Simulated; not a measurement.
A geometry of TiNi away from equilibrium: step 3 of the relaxation of a randomly generated symmetric cell of TiNi (space group No. 35). These are PBEsol (plane waves to 420 eV, PAW, scalar-relativistic) values and carry that method's errors. Γ-centred k-mesh 10×10×12 on the run's cell (coarser than for final values), Fermi–Dirac smearing 0.05 eV. The plane waves were selected for a different cell earlier on the path.

```
CELL_PARAMETERS angstrom
      2.30637    -2.36117     0.00000
      2.30637     2.36117     0.00000
      0.00000     0.00000     2.41441
ATOMIC_POSITIONS crystal
  Ni 0.50000 0.50000 0.41524
  Ti 0.00000 0.00000 0.14671
```
Spin-polarised start, with parallel moments on Ni.

**Question.** What forces act on the atoms (eV/Å)?

**Answer.** 
| atom | Fx | Fy | Fz |
|---|---|---|---|
| Ni1 | 0.00 | 0.00 | 1.54 |
| Ti2 | 0.00 | 0.00 | -1.54 |

The path ends in P4/mmm (No. 123) at a tolerance of 0.01 Å, Pm-3m (No. 221) at 0.1 Å. No spin polarisation in the result: the starting moments vanished. A magnetic state may lie lower.

The run could not lose the symmetry of its start; a randomly shaken copy of 4 atoms returns to this structure.

The first start was generated by a random draw of sites in a space group. Materials Project lists a structure of TiNi in the same space group, P4/mmm (No. 123); the sites were not compared with it, nor with measured phases. Known forms of TiNi include space group No. 221.
